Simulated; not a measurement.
MgF$_{2}$:
```cif
data_F4Mg2
_chemical_formula_sum 'Mg2 F4'
_space_group_name_H-M_alt 'P 1'
_space_group_IT_number 1
_cell_length_a 4.63953
_cell_length_b 4.63953
_cell_length_c 3.06349
_cell_angle_alpha 90.000
_cell_angle_beta 90.000
_cell_angle_gamma 90.000
loop_
_space_group_symop_operation_xyz
  'x, y, z'
loop_
_atom_site_label
_atom_site_type_symbol
_atom_site_fract_x
_atom_site_fract_y
_atom_site_fract_z
_atom_site_occupancy
Mg1 Mg 0.50000 0.50000 0.50000 1
Mg2 Mg 0.00000 0.00000 0.00000 1
F1 F 0.69657 0.69657 0.00000 1
F2 F 0.30343 0.30343 0.00000 1
F3 F 0.80343 0.19657 0.50000 1
F4 F 0.19657 0.80343 0.50000 1
```

Relaxed with PBEsol.

**Question.** Give the optical modes at the zone centre with their infrared activity from DFPT, PBEsol in a plane-wave PAW code.

**Answer.** Transverse frequencies, without the LO–TO term; a row sums one degenerate level.

| ω (cm⁻¹) | degeneracy | IR ((D/Å)²/amu) | activity | symmetry |
|---|---|---|---|---|
| 84 | 1 | 0.00 | IR-inactive | B1g |
| 199 | 1 | 0.00 | IR-inactive | B1u |
| 234 | 2 | 7.54 | IR | Eu |
| 286 | 1 | 0.00 | IR-inactive | A2g |
| 286 | 2 | 0.00 | IR-inactive | Eg |
| 395 | 1 | 13.40 | IR | A2u |
| 396 | 1 | 0.00 | IR-inactive | A1g |
| 402 | 2 | 2.50 | IR | Eu |
| 417 | 1 | 0.00 | IR-inactive | B1u |
| 443 | 2 | 14.77 | IR | Eu |
| 500 | 1 | 0.00 | IR-inactive | B2g |

**Question.** How high does the top mode go among those that the LO–TO term moves?

**Answer.** 603 cm⁻¹ for q along x, 603 cm⁻¹ for q along y, 605 cm⁻¹ for q along z.

Space group P4_2/mnm (rutile). The PBEsol relaxation kept the symmetry of its start; phonons on a q-mesh show no instability.

Potentials: the earlier of the program's two PAW sets. The files were generated under PBE; for other functionals the program regenerates the frozen cores, and for LDA and PBEsol the local potential too.
